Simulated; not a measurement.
SiGe in space group P-6m2 (No. 187; Ge on 1a, Si on 1f), the unnamed program at the PBEsol level (PAW), all energies at zero smearing, with the estimated change up to a 700 eV cutoff added, with one set of potentials and settings (totals compare only within such a set). Cell of 2 atoms (1 Ge, 1 Si): -4874.305 eV.

```csv
element,reference phase,E (eV/atom)
Ge,"Fd-3m, 2 atoms in the cell",-4253.5039
Si,"Fd-3m, 2 atoms in the cell",-621.4938
```

Formation energy per atom, worked out: (-4874.305 − 1×(-4253.5039) − 1×(-621.4938))/2 = 0.346 eV/atom (33 kJ per mol of atoms), at 0 K, without zero-point energy or fitted corrections.

The cell is a constructed one: a structure type filled with these elements; neither database checked (COD, Materials Project) lists it. Whether it is the stable phase at ambient conditions was not checked. The PBEsol relaxation kept the symmetry of its start; of distortions, only those at the zone centre were tested. The references are the lowest solids computed at this level, not always the standard phases.

Potentials: the earlier of the program's two PAW sets. The files were generated under PBE; for other functionals the program regenerates the frozen cores, and for LDA and PBEsol the local potential too.
